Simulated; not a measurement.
ZnS (wurtzite, P6_3mc) under volume change, PBE in a plane-wave PAW code, shape and atoms relaxed at each volume.

```
V (Å³/atom)  E − E(relaxed) (meV/atom)  P (GPa)  gap on the k-mesh (eV)
-----------  -------------------------  -------  ----------------------
18.368                            41.8     8.03                    2.49
18.974                            17.5     4.90                    2.35
19.579                             4.1     2.25                    2.21
20.185                             0.0     0.00                    2.08
20.790                             3.7    -1.92                    1.95
21.396                            14.1    -3.54                    1.83
22.001                            30.2    -4.92                    1.71
```

Q: What does a third-order Birch–Murnaghan fit give for V₀, B₀ and B′?

A: V₀ = 20.18 Å³/atom, B₀ = 69.1 GPa, B′ = 4.4.

Q: How does the gap respond to pressure near equilibrium?

A: dE_g/d ln V ≈ -4.3 eV, so dE_g/dP = −(dE_g/d ln V)/B₀ ≈ 63 meV/GPa (for the gap sampled on this mesh).

The PBE relaxation kept the symmetry of its start.

Potentials: the later of the program's two PAW sets.
